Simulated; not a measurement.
SrZrN2:
```
CELL_PARAMETERS angstrom
      1.69179     0.97676     5.92877
     -1.69179     0.97676     5.92877
      0.00000    -1.95351     5.92877
ATOMIC_POSITIONS crystal
  Sr 0.00000 0.00000 0.00000
  Zr 0.50000 0.50000 0.50000
  N  0.76649 0.76649 0.76649
  N  0.23351 0.23351 0.23351
```

Relaxed with PBE. Special points in fractions of this cell's reciprocal vectors: Γ (0.000, 0.000, 0.000); T (0.500, 0.500, 0.500); H2 (0.815, 0.185, 0.500); H0 (0.500, -0.185, 0.185); L (0.500, 0.000, 0.000); S0 (0.342, -0.342, 0.000); S2 (0.658, 0.000, 0.342); F (0.500, 0.000, 0.500).

Question: List the band energies nearest the valence-band maximum at these points for plane-wave PAW PBE.

Answer: In eV from the valence-band maximum; about four levels below and three above (degenerate sets whole), none deeper than 8.9 eV; points with the same levels are listed once.

```
k                           below           above
--  -----------------------------  --------------
Γ     -2.81 -2.81 -0.21 0.00 0.00  2.41 2.60 2.60
T   -2.65 -2.65 -1.94 -0.45 -0.45  2.86 2.86 3.21
H2        -2.54 -1.81 -1.75 -1.30  2.52 3.78 4.23
L         -2.19 -1.80 -1.71 -1.05  2.06 2.54 4.61
S0        -2.54 -1.79 -1.79 -1.26  2.57 4.01 4.03
F         -2.54 -1.76 -0.56 -0.49  0.31 4.59 4.73
```

Space group R-3m. The workflow started from a Materials Project entry (that database holds measured and hypothetical structures alike); the Crystallography Open Database copy checked does not list it. Its standing as an ambient phase is unchecked. The cell was relaxed with PBE under the symmetry of its start; its stability against distortions is not shown here. No spin polarisation was allowed. Scalar-relativistic: spin–orbit coupling is off unless named, which matters more the heavier the elements.

Potentials: the later of the program's two PAW sets.
